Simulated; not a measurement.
A starting guess for BePt:

```
CELL_PARAMETERS angstrom
      2.65442     0.00000     0.00000
      0.00000     2.65442     0.00000
      0.00000     0.00000     3.47919
ATOMIC_POSITIONS crystal
  Be 0.50000 0.50000 0.50000
  Pt 0.00000 0.00000 0.00000
```

What pressure does PBE in a plane-wave PAW code find here?

-3.0 GPa.

Cell and atoms are relaxed under the start's symmetry. What changes?

The volume shrinks by 5.7 % and the energy changes by -158 meV/atom; space group P4/mmm. Structure at the end of this first relaxation, on a 12×12×10 k-mesh:
```
CELL_PARAMETERS angstrom
      2.79639     0.00000     0.00000
      0.00000     2.79639     0.00000
      0.00000     0.00000     2.95658
ATOMIC_POSITIONS crystal
  Be 0.50000 0.50000 0.50000
  Pt 0.00000 0.00000 0.00000
```

A made-up cell: these elements were put on the sites of a structure type; neither database checked (COD, Materials Project) lists it. Its standing as an ambient phase is unchecked. The cell was relaxed with PBE under the symmetry of its start; whether a distortion lowers the energy is not shown. The run is not spin-polarised. Scalar-relativistic: spin–orbit coupling is off unless named, which matters more the heavier the elements.

Potentials: the earlier of the program's two PAW sets.
